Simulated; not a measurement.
LaTl: strain and displacement

```
La Tl
1.0
     3.93600    0.00000    0.00000
     0.00000    3.93600    0.00000
     0.00000    0.00000    3.93600
La Tl
1 1
Direct
  0.00000 0.00000 0.00000
  0.50000 0.50000 0.50000
```

Atom numbers follow the list: La1, Tl2.

The cell is COD entry 1523872, as deposited and not checked against the literature; nothing was relaxed.

No spin–orbit coupling, which matters for the heavy atoms here.

Computed with DFT, PBE, all-electron LAPW, scalar-relativistic.

The runs use a Γ-centred 10×10×10 k mesh, Fermi–Dirac smearing of 0.05 eV, basis error target 0.25 meV/atom, no spin polarisation.

The unchanged cell is at 2.30 GPa.

In a metal, stresses and small energies carry noise from the k mesh.

x, y and z are the Cartesian axes of the cell as listed; fractional coordinates follow a strain, and an engineering shear is twice the off-diagonal strain component.

(1) One change gave: energy change +2 meV/atom; stress change (xx, yy, zz, yz, xz, xy) 0.13, 0.13, -0.36, 0.00, 0.00, 0.00 GPa, compression positive. Which change was it?
A. z strained by +3 % at fixed volume
B. atom 1 (La) moved by (0.0300, 0.0000, 0.0000) Å
C. z strained by -4 % at fixed volume

Results:

(1) A. For z strained by -4 % at fixed volume: energy change +4 meV/atom; stress change (xx, yy, zz, yz, xz, xy) -0.44, -0.44, 0.69, 0.00, 0.00, 0.00 GPa, compression positive. For atom 1 (La) moved by (0.0300, 0.0000, 0.0000) Å: energy change under 1 meV/atom; stress change (xx, yy, zz, yz, xz, xy) 0.01, 0.01, 0.01, 0.00, 0.00, 0.00 GPa, compression positive; change of the force on La1 (-0.059, 0.000, 0.000) eV/Å.

Run times: 4 timed runs behind this (inputs of 2 atoms) needed 54 s to 1.8 min of wall time each, on one thread of Arm Neoverse N1 (where recorded). Some hosts were shared with other jobs. The program was a development build.
